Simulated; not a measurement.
A starting guess for CaF$_{2}$:

```yaml
crystal:
  lattice:
    - [5.29867, 0.00000, 0.00000]
    - [0.00000, 5.29867, 0.00000]
    - [0.00000, 0.00000, 3.41237]
  atoms:
    - { symbol: Ca, position: [0.00000, 0.00000, 0.00000] }
    - { symbol: Ca, position: [0.50000, 0.50000, 0.50000] }
    - { symbol: F, position: [0.30496, 0.30496, 0.00000] }
    - { symbol: F, position: [0.80496, 0.19504, 0.50000] }
    - { symbol: F, position: [0.19504, 0.80496, 0.50000] }
    - { symbol: F, position: [0.69504, 0.69504, 0.00000] }
```

Problem. What pressure and largest force component does PBEsol in a plane-wave PAW code find here?

Solution. -0.5 GPa and 0.03 eV/Å.

Problem. Cell and atoms are relaxed under the start's symmetry. What changes?

Solution. The volume shrinks by 1.8 % and the energy changes by -10 meV/atom; space group P4_2/mnm. Structure at the end of this first relaxation, on a coarse k-mesh:
```yaml
crystal:
  lattice:
    - [5.15681, 0.00000, 0.00000]
    - [0.00000, 5.15681, 0.00000]
    - [0.00000, 0.00000, 3.53877]
  atoms:
    - { symbol: Ca, position: [0.00000, 0.00000, 0.00000] }
    - { symbol: Ca, position: [0.50000, 0.50000, 0.50000] }
    - { symbol: F, position: [0.30743, 0.30743, 0.00000] }
    - { symbol: F, position: [0.80743, 0.19257, 0.50000] }
    - { symbol: F, position: [0.19257, 0.80743, 0.50000] }
    - { symbol: F, position: [0.69257, 0.69257, 0.00000] }
```

The cell is a constructed one: a structure type filled with these elements; neither database checked (COD, Materials Project) lists it. It is not the phase usual at ambient conditions (space group No. 225). The cell was relaxed with PBEsol under the symmetry of its start; its stability against distortions is not shown here.

Potentials: the earlier of the program's two PAW sets. The files were generated under PBE; for other functionals the program regenerates the frozen cores, and for LDA and PBEsol the local potential too.
